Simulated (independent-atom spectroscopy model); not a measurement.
TbZn₁₂: ion backscattering

Material: TbZn₁₂, density 7.972 g/cm³ (from a DFT-relaxed cell). Calculated for a thin film: kinematic factor at the mean atomic weight, Rutherford cross section in the laboratory frame with L'Ecuyer screening, area = atoms × cross section. Energy loss, isotope splitting and nuclear resonances are left out, resolution is ideal, and atoms about as light as the ion give no peak.

Conditions: 1.5 MeV ⁴He ions, scattering angle 170°.

```tsv
energy (keV)	assignment	relative intensity	kinematic factor	cross section (b/sr)
1176	Zn	100.0	0.7840	2.08
1357	Tb	38.9	0.9048	9.70
```

**Question.** How do the shares of the listed intensity compare with the atomic fractions?

**Answer.** Zn: 72.0 % of the intensity, 92.3 % of the atoms; Tb: 28.0 % of the intensity, 7.7 % of the atoms. The Rutherford cross section grows roughly as Z².
